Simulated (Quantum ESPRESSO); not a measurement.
**Quadrupole interaction in HgF$_{2}$ (changed cell)**

```
CELL_PARAMETERS angstrom
      0.00000     2.75040     2.83374
      2.75040     0.00000     2.83374
      2.75040     2.75040     0.00000
ATOMIC_POSITIONS crystal
  Hg 0.00000 0.00000 0.00000
  F  0.75000 0.75000 0.75000
  F  0.25000 0.25000 0.25000
```
The cell was made here from a computed Materials Project entry: strained by +2 % along the cube axis and by -1 % across it, atoms relaxed (PBE without dispersion, pw.x of a modified build of Quantum ESPRESSO, symmetry kept). The parent is HgF2 in Fm-3m; whether this form has been observed was not checked. Stability against distortions was not tested.

Principal values are ordered |Vxx| ≤ |Vyy| ≤ |Vzz|, η = (Vxx − Vyy)/Vzz, and C_Q = eQVzz/h is given by its size. Cores are frozen. Against all-electron runs on small test molecules, this scheme's |Vzz| missed by −6 to +4 % (−29 % in KF) on F. Hg had no test against all-electron runs. Spin–orbit coupling is left out, a limit on Hg. The structure is static (0 K, no zero-point motion).

Quadrupole moments taken as inputs (sizes, barn, from the tables of PySCF and pymatgen): ²⁰¹Hg 0.387.

Task: What do the calculations give at each independent site (field gradients by a PBE PAW density (pw.x of Quantum ESPRESSO, JTH datasets) with the all-electron reconstruction of Petrilli and co-workers, 22.5 Ha, k-mesh 7×7×7 through Γ)?

Result: 
```
site            site symmetry  Vzz (10²¹ V/m²)   η_Q   ∣C_Q∣ (MHz)
--------------  -------------  ---------------  ----  ------------
Hg (atom 1)             4/mmm            -1.38  0.00  12.9 (²⁰¹Hg)
F (atoms 2, 3)           -4m2             0.81  0.00             –
```
